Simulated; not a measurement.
## SiC₃: computed property card

SiC₃:
```
CELL_PARAMETERS angstrom
      2.80288     0.00000     0.00000
      0.00000     2.80288     0.00000
      0.00000     0.00000     4.11231
ATOMIC_POSITIONS crystal
  C  0.00000 0.00000 0.00000
  C  0.00000 0.50000 0.78806
  Si 0.50000 0.50000 0.50000
  C  0.50000 0.00000 0.21194
```

Space group P-4m2 (No. 115); conventional cell a = 2.8029 Å, b = 2.8029 Å, c = 4.1123 Å, α = 90.00°, β = 90.00°, γ = 90.00°.

Method: the unnamed program at the PBE level (PAW). The cell and atoms are relaxed at this level. Other levels are named where they apply.

### Cell and energy

```json
{
 "volume_per_atom": "8.08 Å³",
 "density": "3.30 g/cm³",
 "Formation energy from the elements (no fitted shifts)": "0.51 eV/atom"
}
```

### Electronic structure

```json
{
 "band_gap": "1.34 eV (indirect)",
 "valence_band_maximum": "at Γ",
 "conduction_band_minimum": "on the M–Γ line, 16 % of the way from M (4 equivalent valleys)",
 "smallest_direct_gap_on_the_standard_path": "1.80 eV",
 "electron_effective_mass": "0.40, 0.44, 0.66 mₑ (principal values)",
 "Hole effective mass, band 1 of 2 at the edge": "6.3 along x, 0.54 along z (mₑ)",
 "Hole effective mass, band 2 of 2 at the edge": "0.21 along x, 0.54 along z (mₑ)"
}
```

### Mechanics

```json
{
  "Bulk modulus (Birch–Murnaghan fit)": "274 GPa",
  "Pressure derivative B′": "3.9"
}
```

The start of the workflow was typed in or built on a structure type; neither database checked (COD, Materials Project) lists it. Whether it is the stable phase at ambient conditions was not checked. The PBE relaxation kept the symmetry of its start; its stability against distortions is not shown here. Its formation energy is positive at this level, so the cell may be metastable or incomplete. The references are the lowest solids computed at this level, not always the standard phases.

Potentials: the earlier of the program's two PAW sets.
